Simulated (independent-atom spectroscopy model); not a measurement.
Data sheet for SrEuNbFeO₆ from an independent-atom model

Density 6.149 g/cm³ (from a DFT-relaxed cell); formula mass 484 g/mol; mass fractions Sr 18.1 %, Eu 31.4 %, Nb 19.2 %, Fe 11.5 %, O 19.8 %.

**X-ray optical constants.** Computed refractive index n = 1 − δ + iβ (Henke tables, independent atoms, no near-edge structure). The attenuation length counts photoabsorption alone, and no critical angle is given where β exceeds 0.3 δ.

```
hν (eV)          δ          β  attenuation length (μm)  critical angle (°)
  392.4  4.002e-03  2.111e-03                    0.119                   –
    417  3.663e-03  1.821e-03                    0.130                   –
   1220  5.950e-04  2.566e-04                    0.315                   –
   4580  5.309e-05  5.099e-06                     4.22               0.590
   7390  1.969e-05  1.807e-06                     7.39               0.360
12398.4  7.342e-06  3.571e-07                     22.3               0.220
```

The total electron density is 1.65 per Å³.

**Photoelectron survey.** Peak areas are calculated for a homogeneous solid (computed cross sections, dipole angular factors, TPP-2M paths, tabulated binding energies of the elements, no chemical shifts). The TPP-2M gap parameter is set to 0, which shortens the paths if the solid is an insulator. At this photon energy non-dipole terms are ignored and TPP-2M is extrapolated. Listed are full shells bound by more than 14 eV, with kinetic energy above 150 eV and area above 1 % of the strongest (a doublet is listed only if both partners pass the cuts on binding and kinetic energy, and then whole if its stronger partner passes 1 %); Auger lines and the 2s levels of N, O and F are left out, and shallow levels are bands in real solids.

Conditions: photon energy 2984.3 eV, 54.7° between source and analyser.

```
binding energy (eV)  assignment  relative intensity
               20.1    Sr 4p3/2                 2.3
               21.6    Sr 4p1/2                 1.3
               22.0       Eu 5p                 4.9
               30.8    Nb 4p3/2                 3.7
               32.0       Eu 5s                 1.8
               32.6    Nb 4p1/2                 2.0
               38.9       Sr 4s                 1.8
               52.7       Fe 3p                 5.7
               56.4       Nb 4s                 2.5
               91.3       Fe 3s                 4.1
              127.7    Eu 4d5/2                22.2
              133.0    Eu 4d3/2                15.8
              134.2    Sr 3d5/2                 6.3
              136.0    Sr 3d3/2                 4.4
              202.3    Nb 3d5/2                10.7
              205.0    Nb 3d3/2                 7.4
              257.0    Eu 4p3/2                22.3
              270.0    Sr 3p3/2                19.0
              280.3    Sr 3p1/2                10.1
              284.0    Eu 4p1/2                11.5
              358.7       Sr 3s                11.1
              360.0       Eu 4s                 9.5
              360.6    Nb 3p3/2                25.0
              376.1    Nb 3p1/2                13.3
              466.6       Nb 3s                13.2
              532.0        O 1s                48.5
              706.8    Fe 2p3/2                26.2
              719.9    Fe 2p1/2                13.7
              844.6       Fe 2s                21.8
             1127.5    Eu 3d5/2               100.0
             1158.6    Eu 3d3/2                70.4
             1481.0    Eu 3p3/2                63.3
             1614.0    Eu 3p1/2                29.2
             1800.0       Eu 3s                18.7
             1940.0    Sr 2p3/2                74.8
             2007.0    Sr 2p1/2                37.9
             2216.0       Sr 2s                22.3
             2371.0    Nb 2p3/2                68.1
             2465.0    Nb 2p1/2                32.3
             2698.0       Nb 2s                13.1
```
